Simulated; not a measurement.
Data:

PbO:
Space group P4/nmm, origin choice 1 (No. 129); a = 4.0343 Å, b = 4.0343 Å, c = 4.9952 Å, α = 90.00°, β = 90.00°, γ = 90.00°

| atom | site | symmetry | x | y | z |
|---|---|---|---|---|---|
| Pb | 2c | 4mm | 0.5000 | 0.0000 | 0.2377 |
| O | 2a | -4m2 | 0.0000 | 0.0000 | 0.0000 |

This is the PBE+D3(BJ)-relaxed structure.

**Question.** All from DFT-PBE+D3(BJ) with PAW potentials, unless another level is named. Give the formation energy from the elements (no fitted shifts).

**Answer.** -1.08 eV/atom.

**Question.** What about the band gap?

**Answer.** 1.27 eV (indirect).

**Question.** What about the gap with spin–orbit coupling?

**Answer.** 1.23 eV.

**Question.** And the HSE06 gap on the PBE+D3(BJ) cell?

**Answer.** 1.97 eV.

**Question.** Give the weight of the valence-edge state by species (Voronoi cells).

**Answer.** O 66 %, Pb 34 %.

**Question.** Predict the weight of the conduction-edge state by species (Voronoi cells).

**Answer.** Pb 73 %, O 27 %.

The PBE+D3(BJ) relaxation kept the symmetry of its start; phonons on a q-mesh show no instability. The references are the lowest solids computed at this level, not always the standard phases (solids in place of the gases). Scalar-relativistic: spin–orbit coupling is off unless named, which matters more the heavier the elements.

Potentials: the later of the program's two PAW sets.
